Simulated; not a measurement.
Nb:
```yaml
crystal:
  lattice:
    - [2.83191, 0.00000, 0.00000]
    - [-1.41595, 2.45250, 0.00000]
    - [0.00000, 0.00000, 5.19147]
  atoms:
    - { symbol: Nb, position: [0.33333, 0.66667, 0.25000] }
    - { symbol: Nb, position: [0.66667, 0.33333, 0.75000] }
```

Relaxed with PBEsol. Special points in fractions of this cell's reciprocal vectors: Γ (0.000, 0.000, 0.000); M (0.500, 0.000, 0.000); K (0.333, 0.333, 0.000); A (0.000, 0.000, 0.500); L (0.500, 0.000, 0.500); H (0.333, 0.333, 0.500).

Task: List the band energies nearest the Fermi level at these points for PBEsol in a plane-wave PAW code.

Result: In eV from the Fermi level; about four levels below and three above (degenerate sets whole), none deeper than 8.9 eV; points with the same levels are listed once.

```csv
k,below,above
Γ,-6.28 -4.00 -1.08,0.30 0.30 0.50
M,-3.80 -3.43 -3.42 -0.60,0.35 0.37 0.73
K,-1.46 -1.46 -1.28 -0.72 -0.72,0.94 3.12 3.40 3.40
A,-4.67 -4.67 -1.31 -1.31,0.37 0.37 0.37 0.37
L,-3.97 -3.97 -2.53 -2.53,2.19 2.19 2.27 2.27
H,-1.83 -1.83 -0.37 -0.37,1.15 1.15 4.44 4.44
```

Space group P6_3/mmc (hcp (Mg type)). The start of the workflow was typed in or built on a structure type; the Crystallography Open Database copy checked does not list it. It is not the phase usual at ambient conditions (space group No. 229). Symmetry was held in the PBEsol relaxation; its stability against distortions is not shown here. No spin polarisation was allowed. Spin–orbit coupling is left out wherever it is not named.

Potentials: the earlier of the program's two PAW sets. The files were generated under PBE; for other functionals the program regenerates the frozen cores, and for LDA and PBEsol the local potential too.
